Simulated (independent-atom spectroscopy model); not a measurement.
Simulated ion backscattering from a thin film (Rutherford cross sections with L'Ecuyer screening, mean atomic weights, no energy loss or resonances); ideal resolution, and atoms about as light as the ion give no peak. Conditions: 2 MeV ⁴He ions, scattering angle 165°.

**Question.** Which composition gives this spectrum?

```csv
energy (keV),relative intensity
1610,16.9
1811,69.7
1845,100.0
```

In this model the signal per atom, relative to the largest, is 0.169 for the peak at 1610, 0.697 for the peak at 1811, 1.00 for the peak at 1845.

A. TbGePt
B. Tb₂Ge₆Pt
C. Tb₂Ge₃Pt₉
D. TbGe₂Pt

**Answer.** A. Assignments: 1610 Ge, 1811 Tb, 1845 Pt. Intensity over signal per atom gives Ge 16.9/0.169 ≈ 100, Tb 69.7/0.697 ≈ 100, Pt 100.0/1.00 ≈ 100, in the ratio 1 : 1 : 1.
